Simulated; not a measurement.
PbSe (rock salt, space group No. 225), a = b = c = 6.134 Å, α = β = γ = 90.00°; the cell used has 2 atoms.

Relaxed with PBE+D3(BJ). Independent-particle spectrum: no excitons, no local fields, no scissors shift; 0.1 eV broadening; ε₁ of the summed bands alone.

Problem. Tabulate the dielectric function from plane-wave PAW PBE+D3(BJ).

Solution. 

| E (eV) | ε₁ xx | ε₂ xx |
|---|---|---|
| 0.0 | 22.43 | 0.00 |
| 0.3 | 23.45 | 0.46 |
| 0.6 | 24.10 | 1.87 |
| 0.9 | 25.66 | 3.42 |
| 1.2 | 27.75 | 5.95 |
| 1.5 | 30.36 | 10.61 |
| 1.8 | 33.16 | 16.50 |
| 2.1 | 33.56 | 29.89 |
| 2.4 | 21.38 | 47.89 |
| 2.7 | -11.16 | 45.41 |
| 3.0 | -15.05 | 23.72 |
| 3.3 | -11.32 | 16.95 |
| 3.6 | -11.19 | 13.02 |
| 3.9 | -9.79 | 9.00 |
| 4.2 | -8.05 | 6.49 |
| 4.5 | -6.43 | 4.88 |
| 4.8 | -5.12 | 3.88 |
| 5.1 | -3.95 | 3.14 |
| 5.4 | -2.84 | 2.77 |
| 5.7 | -2.26 | 2.79 |
| 6.0 | -1.57 | 2.42 |
| 6.3 | -0.80 | 2.42 |
| 6.6 | -0.27 | 2.81 |
| 6.9 | -0.10 | 3.97 |
| 7.2 | -0.98 | 2.46 |
| 7.5 | 0.41 | 3.04 |
| 7.8 | 0.00 | 4.28 |
| 8.1 | -1.93 | 4.13 |
| 8.4 | -1.64 | 3.00 |
| 8.7 | -1.62 | 2.50 |
| 9.0 | -0.97 | 2.12 |
| 9.3 | -1.18 | 2.54 |
| 9.6 | -1.07 | 2.11 |
| 9.9 | -1.13 | 2.29 |
| 10.2 | -1.18 | 1.91 |
| 10.5 | -1.11 | 1.75 |
| 10.8 | -1.01 | 1.56 |
| 11.1 | -0.99 | 1.53 |
| 11.4 | -0.93 | 1.36 |
| 11.7 | -0.91 | 1.23 |
| 12.0 | -0.79 | 1.16 |

Problem. From ε at 0.9 eV (xx: 25.66 + 3.42i), find n, k, the normal reflectivity and the absorption coefficient.

Solution. n = 5.08, k = 0.337, R = 45 %, α = 2kE/ħc = 31000 cm⁻¹.

With all bands, ε∞ without local fields is 22.6.

Space group Fm-3m (rock salt). The cell was relaxed with PBE+D3(BJ) under the symmetry of its start; of distortions, only those at the zone centre were tested. The volume moved by -18 % from the start of the relaxation. Scalar-relativistic: spin–orbit coupling is off unless named, which matters more the heavier the elements.

Potentials: the later of the program's two PAW sets.
